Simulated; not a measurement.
An input:

Input:
```yaml
crystal:
  lattice:
    - [1.5859814548, -2.3108221864, 0.0]
    - [1.5859814548, 2.3108221864, 0.0]
    - [0.0, 0.0, 4.3662835714]
  atoms:
    - { symbol: Nb, position: [0.0, 0.0, 0.0] }
    - { symbol: Tc, position: [0.5, 0.5, 0.5] }
kpoints:
  mp_grid: { grid: [16, 16, 9] }
hamiltonian:
  xc: r2scan
  pseudopotentials: { kind: paw }
scf:
  occupations: { method: gaussian, width: 0.1 }
relax:
  f_tol: 0.01
  max_steps: 60
  cell: { stress_tol: 0.015 }
output: { eigenvalues: true }
```

**Question.** How many symmetry operations and irreducible k-points will the run report?

**Answer.** 8 operations, 365 of 2304 k-points.

**Question.** With a cutoff of 500 eV, how many plane waves at Γ?

**Answer.** 799.

It took around 2.2 core-minutes (rough) on shared server cores.

Space group Cmmm. The first step of the workflow began from a Materials Project structure, measured or hypothetical; the Crystallography Open Database copy checked does not list it. With Nb and Tc taken as one species the cell is a slightly strained bcc lattice (Im-3m without the strain), so it may be an ordered model of a mixed-site phase. Its standing as an ambient phase is unchecked. The r²SCAN relaxation kept the symmetry of its start; its stability against distortions is not shown here. The run is not spin-polarised.

Potentials: the later of the program's two PAW sets.

The program is a plane-wave DFT code.
